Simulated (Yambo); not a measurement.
Material: CdI2 (space group P6_3mc, No. 186); a = b = 4.2413 Å, c = 13.6396 Å, α = β = 90.00°, γ = 120.00° (6 atoms in the cell). Cell and atoms were relaxed with PBE+D3(BJ) from Materials Project entry mp-28248, within its symmetry.

With PBEsol (Quantum ESPRESSO, PseudoDojo norm-conserving, 102 Ry, no spin-orbit coupling), the gap between the mesh's edge points (Γ → Γ) is 2.313 eV.

### Question
Estimate the G0W0 gap between the same points from Yambo (3×3×1 Γ-centred k mesh, bands 9 to 326 and a 7 Ry block in the screening, 326 bands in G with the Bruneval-Gonze terminator, plasmon pole fitted at 27.2 eV).

### Answer
The correction is 1.355 eV, giving 3.668 eV, 1.6 times the PBEsol value. The mesh misses a band edge: along a dense path the PBEsol gap is 2.09 eV against 2.31 eV on the mesh. Nearest settings tried, and what they do to the gap: 208 bands in G: +2 meV; 208 bands in W, 208 bands in G: +23 meV; 3 Ry block (141 vectors against 459): -136 meV. Not varied: mesh. So the settings aren't converged at that level. The k mesh is coarse. Without spin-orbit coupling, band edges of such heavy elements can be off by tenths of an eV.

This is not the ordinary phase of the substance.
